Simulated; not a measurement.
Crystals of one structure type (rutile), relaxed and computed with plane-wave PAW PBEsol.

| crystal | a (Å) | V (Å³/atom) | spin order and moments (μB) | gap (eV) | B₀ by P(V) fit (GPa) | ΔH_f (eV/atom) |
|---|---|---|---|---|---|---|
| SiO2 | 4.195 | 7.85 | not spin-polarised | 5.35 | 278 | -2.74 |
| VO2 | 4.536 | 9.61 | ferromagnetic; net 0.33 per atom; largest site about 1.1 | none | 243 | -2.39 |
| CrO2 | 4.392 | 9.29 | ferromagnetic; net 0.67 per atom; largest site about 2.1 | none | 253 | -1.93 |
| NbO2 | 4.926 | 11.65 | not spin-polarised | none | 250 | -2.55 |
| IrO2 | ? | ? | not spin-polarised | ? | ? | ? |

Question: Some entries are withheld; supply them.

Answer: 
- IrO2, a (Å): 4.471
- IrO2, V (Å³/atom): 10.51
- IrO2, gap (eV): none
- IrO2, B₀ by P(V) fit (GPa): 290
- IrO2, ΔH_f (eV/atom): -0.84

Spin orders computed, not proven ground states: VO2, rutile ferromagnetic; CrO2, rutile ferromagnetic. Not the usual ambient phase: SiO2, rutile; VO2, rutile. Relaxed far from the usual cell of the phase: NbO2, rutile. All cells were relaxed under the symmetry of their starts (and spin orders); stability against distortions was not tested throughout. Rows with no word on spin ran without spin polarisation. No Hubbard U is applied. Scalar-relativistic: spin–orbit coupling is off unless named, which matters more the heavier the elements.

Potentials: the later of the program's two PAW sets.

Formation energies count from the lowest solids of the elements computed at the same level, not from gases.
